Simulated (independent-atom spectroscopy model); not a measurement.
**Photoelectron survey of MnBiS₂Br**

Material: MnBiS₂Br, density 5.65 g/cm³ (from a DFT-relaxed cell). Simulated survey. Each area is atoms × Dirac-Hartree-Slater cross section × dipole angular factor (unpolarised light) × TPP-2M mean free path, with flat transmission and tabulated elemental binding energies, so there are no chemical shifts. The TPP-2M gap parameter is set to 0, which shortens the paths if the solid is an insulator. Listed are full shells bound by more than 14 eV, with kinetic energy above 150 eV and area above 1 % of the strongest (a doublet is listed only if both partners pass the cuts on binding and kinetic energy, and then whole if its stronger partner passes 1 %); Auger lines and the 2s levels of N, O and F are left out, and shallow levels are bands in real solids.

Conditions: photon energy 1486.7 eV, 60° between source and analyser.

Peaks as binding energy (eV) (assignment, relative intensity): 23.8 (Bi 5d5/2, 14.0), 26.9 (Bi 5d3/2, 9.8), 27.0 (Br 4s, 1.5), 47.2 (Mn 3p, 11.2), 69.0 (Br 3d5/2, 12.8), 70.0 (Br 3d3/2, 8.8), 82.3 (Mn 3s, 5.4), 92.6 (Bi 5p3/2, 11.0), 119.0 (Bi 5p1/2, 4.2), 157.0 (Bi 4f7/2, 100.0), 159.3 (Bi 5s, 4.3), 162.3 (Bi 4f5/2, 78.3), 162.5 (S 2p3/2, 16.1), 163.6 (S 2p1/2, 8.2), 182.0 (Br 3p3/2, 24.6), 189.0 (Br 3p1/2, 12.7), 230.9 (S 2s, 21.3), 257.0 (Br 3s, 11.2), 440.1 (Bi 4d5/2, 82.3), 464.0 (Bi 4d3/2, 54.4), 638.7 (Mn 2p3/2, 47.2), 649.9 (Mn 2p1/2, 24.2), 678.8 (Bi 4p3/2, 33.3), 769.1 (Mn 2s, 20.6), 805.2 (Bi 4p1/2, 9.4), 939.0 (Bi 4s, 7.9).
